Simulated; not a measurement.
Molecular dynamics on a 1×1×1 supercell (4 atoms) of SnPbSe2 (ordering on rocksalt), relaxed with r2SCAN. Forces come from r2SCAN in a PAW code: Langevin thermostat and barostat (NPT), 600 K, steps of 3 fs. Spin polarisation is off, nuclei are classical, and the run is far too short for thermal averages. The structure comes from a prototype and may be hypothetical.

```yaml
crystal:
  lattice:
    - [2.1564975629, 1.2450544485, 7.0474587372]
    - [-2.1564975629, 1.2450544485, 7.0474587372]
    - [0.0, -2.4901088969, 7.0474587372]
  atoms:
    - { symbol: Sn, position: [1.0, 0.0, 0.0] }
    - { symbol: Pb, position: [0.5, 0.5, 0.5] }
    - { symbol: Se, position: [0.2526657271, 0.2526657271, 0.2526657271] }
    - { symbol: Se, position: [0.7473342729, 0.7473342729, 0.7473342729] }
kpoints:
  mp_grid: { grid: [4, 4, 4] }
hamiltonian:
  xc: r2scan
scf:
  occupations: { method: fermi_dirac, width: 0.052 }
md:
  ensemble: npt_langevin
  temperature: 600
  timestep: 3.0
  n_steps: 40
  initial_velocities: maxwell_boltzmann
  seed: 9782
```

Run as `dft run input.yaml --threads 4 --pin off --max-ram 3686MiB --backend cpu --events-out ev --progress --plain --runs-dir out`. It ended after 7.6 min on 4 threads of Intel(R) Xeon(R) Processor @ 2.50GHz (Skylake/Cascade Lake), with other jobs on the host, load about 0.9 per core; peak host memory 0.94 GiB.

```tsv
step	t (fs)	T (K)	free energy F from step 0 (meV/atom)	kinetic energy (meV/atom)	pressure (GPa)	volume (Å³/atom)	largest force (eV/Å)
0	0	450	0.0	58.2	0.03	28.38	0.00
1	3	317	0.1	41.0	-0.04	28.39	0.05
2	6	274	0.4	35.5	-0.04	28.38	0.09
3	9	351	0.8	45.4	0.06	28.35	0.14
4	12	354	1.4	45.7	0.12	28.33	0.19
5	15	377	2.3	48.8	0.22	28.30	0.23
6	18	321	3.3	41.4	0.27	28.27	0.27
7	21	356	4.4	46.0	0.33	28.27	0.31
8	24	293	5.6	37.9	0.32	28.28	0.35
9	27	227	6.7	29.3	0.28	28.30	0.38
10	30	175	7.9	22.6	0.21	28.35	0.41
11	33	184	9.1	23.8	0.18	28.39	0.44
12	36	156	10.1	20.2	0.16	28.42	0.46
13	39	151	11.0	19.6	0.15	28.45	0.48
14	42	206	11.6	26.6	0.16	28.48	0.49
15	45	303	12.1	39.2	0.16	28.52	0.49
16	48	275	12.6	35.6	0.07	28.58	0.49
17	51	427	13.4	55.2	0.04	28.65	0.49
18	54	435	14.5	56.3	-0.05	28.73	0.49
19	57	429	15.2	55.5	-0.13	28.79	0.49
20	60	421	15.8	54.4	-0.20	28.84	0.48
21	63	525	16.6	67.8	-0.20	28.88	0.48
22	66	496	17.6	64.1	-0.27	28.93	0.47
23	69	526	18.7	67.9	-0.27	28.95	0.50
24	72	580	19.9	75.0	-0.21	28.94	0.57
25	75	656	21.2	84.7	-0.06	28.90	0.63
26	78	573	22.1	74.1	0.08	28.82	0.69
27	81	465	22.8	60.1	0.19	28.74	0.74
28	84	408	23.3	52.7	0.31	28.68	0.78
29	87	469	23.8	60.6	0.47	28.62	0.81
30	90	541	24.5	70.0	0.65	28.57	0.84
31	93	457	25.4	59.1	0.78	28.51	0.88
32	96	324	26.7	41.9	0.87	28.46	0.91
33	99	237	27.9	30.7	0.95	28.42	0.93
34	102	216	29.4	27.9	1.01	28.41	0.95
35	105	216	31.3	27.9	1.06	28.40	0.98
```

The temperature starts at 450 K, is lowest at step 13 (151 K, 39 fs) and ends at 216 K. The first value is 3/4 of the setting, since velocities are drawn without the motion of the centre of mass and T is counted over all atoms. The job's limit cut the run after 35 of 40 steps.

Positions (Å) and forces (eV/Å) at step 35:
```
cell (Å): 2.157 1.245 7.049; -2.157 1.245 7.049; 0.000 -2.491 7.049
Sn   2.116   1.068   6.934    -0.082   0.122   0.949
Pb  -0.051  -0.048  10.697    -0.076  -0.013  -0.980
Se  -0.189   0.065   5.360     0.245  -0.162   0.265
Se  -0.165   0.079  15.937    -0.088   0.053  -0.234
```
